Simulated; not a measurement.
The relaxed structure here is a generated cell of Si2W: the first start was made by placing the elements on the sites of a structure type, and the end was not matched to a known phase here, so it may be hypothetical. Known forms of Si2W include space group No. 139.

One stationary structure of Si2W. Space group Pnma (No. 62). Method: PBE (plane waves to 420 eV, PAW, scalar-relativistic).

Space group Pnma (No. 62); a = 6.110 Å, b = 3.356 Å, c = 8.401 Å, α = β = γ = 90.00°

| atom | site | symmetry | x | y | z |
|---|---|---|---|---|---|
| W | 4c | .m. | 0.2497 | 0.7500 | 0.3262 |
| Si | 4c | .m. | 0.1330 | 0.2500 | 0.5375 |
| Si | 4c | .m. | 0.0686 | 0.2500 | 0.1218 |

```json
{
 "volume_per_atom": "14.36 Å³",
 "density": "9.25 g/cm³",
 "band_gap": "no gap (metallic)",
 "Density of states at the Fermi level": "about 0.093 states/eV/atom (0.05 eV Fermi–Dirac broadening, 6×11×5 k-mesh)",
 "shortest_distances": "Si–Si 2.42 Å; Si–W 2.53 Å; W–W 3.31 Å",
 "k-mesh": "6×11×5"
}
```

Band energies at high-symmetry points (eV from the Fermi level; labels of this space group; no spin-orbit coupling), from −5 eV up to 2.5 eV:

```
point                                                                                                                                          energies
-----  ------------------------------------------------------------------------------------------------------------------------------------------------
Γ      -4.98 -4.98 -3.94 -3.73 -3.40 -3.35 -2.88 -2.76 -2.52 -2.39 -2.03 -1.96 -1.64 -1.58 -1.48 -0.97 -0.81 -0.66 -0.48 -0.22 0.60 0.82 1.85 1.96 2.00
X             -4.53 -4.53 -3.48 -3.48 -3.05 -3.05 -3.02 -3.02 -2.61 -2.61 -2.07 -2.07 -1.88 -1.88 -0.90 -0.90 -0.33 -0.33 1.03 1.03 1.75 1.75 2.15 2.15
S               -4.26 -4.26 -4.26 -4.26 -2.65 -2.65 -2.65 -2.65 -2.35 -2.35 -2.35 -2.35 -2.01 -2.01 -2.01 -2.01 1.60 1.60 1.60 1.60 2.33 2.33 2.33 2.33
Y               -4.91 -4.91 -3.64 -3.64 -2.87 -2.87 -2.75 -2.75 -2.37 -2.37 -2.18 -2.18 -2.13 -2.13 -1.54 -1.54 1.54 1.54 1.57 1.57 2.31 2.31 2.47 2.47
Z               -4.57 -4.57 -3.28 -3.28 -2.86 -2.86 -2.60 -2.60 -2.38 -2.38 -2.08 -2.08 -1.51 -1.51 -1.48 -1.48 0.19 0.19 0.65 0.65 1.39 1.39 1.98 1.98
U                                   -3.09 -3.09 -3.05 -3.05 -2.76 -2.76 -2.53 -2.53 -2.43 -2.43 -1.58 -1.58 -0.75 -0.75 -0.47 -0.47 1.18 1.18 1.78 1.78
R               -3.92 -3.92 -3.92 -3.92 -3.53 -3.53 -3.53 -3.53 -2.80 -2.80 -2.80 -2.80 -1.66 -1.66 -1.66 -1.66 2.16 2.16 2.16 2.16 2.35 2.35 2.35 2.35
T               -4.71 -4.71 -4.15 -4.15 -3.84 -3.84 -3.16 -3.16 -2.51 -2.51 -1.69 -1.69 -1.47 -1.47 -1.40 -1.40 1.01 1.01 1.92 1.92 2.46 2.46 2.49 2.49
```

No spin polarisation in the result.

The run could not lose the symmetry of its start: the end is stationary, and may be a saddle point rather than a minimum.
